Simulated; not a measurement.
Input for the program (plane-wave DFT, PAW):

```yaml
crystal:
  lattice:
    - [-0.0199225856, 3.8490973866, 3.7914065016]
    - [3.8490973866, -0.0199225856, 3.7914065016]
    - [3.8605586424, 3.8605586424, -0.0313838414]
  atoms:
    - { symbol: "Y", position: [-0.0268393406, 0.0268393406, 0.0] }
    - { symbol: "Y", position: [0.2960613028, 0.2822058944, 0.1849845183] }
    - { symbol: "Y", position: [0.7177941056, 0.7039386972, 0.8150154817] }
    - { symbol: Sn, position: [0.5129839322, 0.4870160678, 0.5] }
basis:
  ecutwfc: 420
kpoints:
  mp_grid: { grid: [8, 8, 8] }
hamiltonian:
  xc: pbe
scf:
  occupations: { method: gaussian, width: 0.1 }
output:
  forces: true
  stress: true
  eigenvalues: true
  populations: true
```

It can be run as
```bash
dft run input.yaml --threads 1 --pin off --backend cpu --events-out ev --progress --plain --runs-dir out  # memory cap (--max-ram) not shown
```

Level of theory: DFT PBE, scalar-relativistic, plane waves, PAW.

Part of what the program printed, abridged:

```
Pseudopotentials: kind: paw
Pseudopotential: Y, paw, valence charge 11, recommended cutoff 420 eV (normal)
Pseudopotential: Sn, paw, valence charge 14, recommended cutoff 420 eV (normal)
Functional definition: PBE
Crystal: 4 atoms, lattice volume = 113.726 Å³
Basis set: ecut = 420 eV, 2195 PW (Γ), exchange–correlation on 80×80×80 points (8 copies of the dense FFT grid, shifted against one another)
Bands: 29, of which v1, the nominal top of the filled ones, is band 24 counted from 1 (23 counted from 0)
Symmetry: 2 space group operations
Space group: C2 (ITA 5), of the structure as read, at distance tolerance 4.8e-5 Å
k-points: 150 of 512 (time reversal used)
Initial density: superposition of atomic densities (neutral atoms: chi_scale 0, normalization atom), corrected by the library's trained network
Initial wavefunctions: pseudopotential atomic-orbital guess
Functional: x = pbe(κ = 0.804, μ = 0.21951497), c = pbe(β = 0.06672455)
SCF iter   1: F=—  HF=-17570.616953 eV  |F-HF|=—  |Δ(HF+E_count)|=         —  Δρ=3.45e-3  dr2=1.86e-2  ethr=1.77e-3  ⟨swp⟩=6.1  Hψ=17947  notcnv=0
SCF iter   2: F=—  HF=-17570.615314 eV  |F-HF|=—  |Δ(HF+E_count)|=   1.64e-3  Δρ=1.99e-3  dr2=6.55e-3  ethr=3.97e-5  ⟨swp⟩=1.1  Hψ=5574  notcnv=0
SCF iter   3: F=—  HF=-17570.614427 eV  |F-HF|=—  |Δ(HF+E_count)|=   8.87e-4  Δρ=2.92e-4  dr2=8.66e-5  ethr=1.39e-5  ⟨swp⟩=2.7  Hψ=6942  notcnv=0
SCF iter   4: F=—  HF=-17570.614441 eV  |F-HF|=—  |Δ(HF+E_count)|=   1.43e-5  Δρ=7.29e-5  dr2=6.46e-6  ethr=1.84e-7  ⟨swp⟩=2.0  Hψ=5910  notcnv=0
SCF iter   5: F=—  HF=-17570.614442 eV  |F-HF|=—  |Δ(HF+E_count)|=   1.05e-6  Δρ=1.72e-5  dr2=3.56e-7  ethr=1.38e-8  ⟨swp⟩=2.0  Hψ=6064  notcnv=0
SCF iter   6: F=-17570.614442 eV  HF=-17570.614442 eV  |F-HF|=3.77e-9  |Δ(HF+E_count)|=   9.24e-8  Δρ=4.05e-6  dr2=2.38e-8  ethr=2.13e-10  ⟨swp⟩=7.9  Hψ=18448  notcnv=0
SCF 1 converged in 6 iterations: F = -17570.614442 eV  dr2 = 2.38e-8
SCF converged after 6 iterations
Free energy (F): -17570.614442 eV
Harris-Foulkes:  -17570.614442 eV  (|F-HF|=3.77e-9)
Internal energy: -17570.581520 eV  (E = F + TS)
E sigma→0 (E₀):  -17570.597981 eV
Entropy (-TS):   -0.032923 eV (-8.231 meV/atom)
Fermi energy:    10.983235 eV
--- Per-component energies (eV) ---
  E_band       = -389.184586
  E_kinetic    = 1109.050982
  E_local      = -2658.129252  (includes V_loc(G=0)·N_el)
  E_nonlocal   = 119.696967
  E_hartree    = 1127.709169
  E_xc         = -903.691649
  E_vxc        = -695.269485  (∫ρ·V_xc dr)
  E_paw        = -12615.543031  (= ΣΔE_a)
  E_vpaw       = -519.951545  (= ΣTr[D̂ρ^β])
  E_aug_tail   = 0.000009  (compensation charges beyond the density's cutoff)
  E_ewald      = -3749.674715
  E_smearing   = -0.032923  (= −TS)
--- Forces (eV/Å), atoms counted from 1 ---
  atom   1  Y     -0.55278520     0.55278520     0.00000000
  atom   2  Y      0.67486823     0.13092184    -1.55937034
  atom   3  Y     -0.13092184    -0.67486823     1.55937034
  atom   4  Sn     0.00884594    -0.00884594     0.00000000
--- Stress (GPa, compression-positive) ---
        1.789948      -0.379946      -0.352234
       -0.379946       1.789948      -0.352234
       -0.352234      -0.352234       2.613947
  P = ⅓ Tr σ = 2.0646 GPa (20.646 kbar)
--- Band table (eV; the first three rows and the last of 150) ---
  k-point 0: bands = ["-31.7317", "-31.4921", "-31.4831", "-12.1607", "-11.9503", "-11.7821", "-11.7418", "-11.6268", "-11.6008", "-11.5125", "-11.2692", "-11.1960", "-10.0644", "-10.0613", "-10.0435", "-10.0331", "-10.0274", "3.0169", "8.8335", "9.0893", "9.1821", "9.8411", "9.9834", "10.2816", "11.2594", "11.6350", "11.7023", "13.7761", "14.0128"]
  k-point 1: bands = ["-31.7301", "-31.4931", "-31.4836", "-12.1646", "-11.9507", "-11.7961", "-11.7377", "-11.6189", "-11.5781", "-11.5262", "-11.2711", "-11.1960", "-10.0636", "-10.0621", "-10.0431", "-10.0349", "-10.0317", "3.1232", "8.4405", "9.0169", "9.0702", "10.1029", "10.1429", "10.8170", "11.2563", "11.6330", "11.6974", "13.5267", "13.7718"]
  k-point 2: bands = ["-31.7264", "-31.4955", "-31.4850", "-12.1730", "-11.9518", "-11.8097", "-11.7409", "-11.6090", "-11.5603", "-11.5212", "-11.2741", "-11.1963", "-10.0644", "-10.0617", "-10.0453", "-10.0421", "-10.0366", "3.3992", "7.8215", "8.9400", "9.0335", "10.4950", "10.6399", "10.9922", "11.5956", "11.7101", "11.8794", "12.9031", "13.0672"]
  k-point 149: bands = ["-31.7064", "-31.5026", "-31.4986", "-12.2259", "-11.9172", "-11.8204", "-11.7822", "-11.5600", "-11.5114", "-11.4463", "-11.3441", "-11.2248", "-10.0669", "-10.0648", "-10.0531", "-10.0391", "-10.0342", "3.8152", "7.2811", "8.7117", "8.9794", "10.6900", "10.8164", "11.0180", "11.5690", "11.7993", "11.8250", "12.0135", "13.4107"]
--- Löwdin populations: 4 sites ---
  site symbol q [e]
     0      Y     10.9157
     1      Y     10.8304
     2      Y     10.8304
     3     Sn     14.2908
  spilling = 0.002824 (of n_electrons = 47.000000)
```

The run converged.

Time and hardware: the PBE single point behind this (4 atoms in its input) needed 46 s on one thread (processor not recorded). The program was a development build.
